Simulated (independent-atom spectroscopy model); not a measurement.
**K₂TiSi₃O₉: microprobe k-ratios**

Material: K₂TiSi₃O₉, density 2.856 g/cm³ (from a DFT-relaxed cell). k-ratios are calculated against notional pure-element standards by Monte Carlo with 8000 tracks; absorption is included, secondary fluorescence is not, and H to Be give no line. Absorption of lines under 1 keV comes from tables that are poor there, so their k-ratios are uncertain by tens of per cent; lines near an edge of the matrix are ill-defined too.

Beam 20 keV at normal incidence, take-off angle 40°.

```tsv
line	mass share (%)	k-ratio	k / mass fraction	escaping fraction	mean depth (nm)
K Kα	22.1	0.195	0.88	0.87	1000
Ti Kα	13.5	0.112	0.83	0.90	940
Si Kα	23.8	0.186	0.78	0.67	1100
O Kα	40.6	0.0751	0.18	0.09	1200
```

Run: 0.88 s of CPU time on 1 thread of Intel(R) Xeon(R) Processor @ 2.60GHz (shared host), peak memory 0.87 GiB. The time includes the standards where they had not yet been cached.
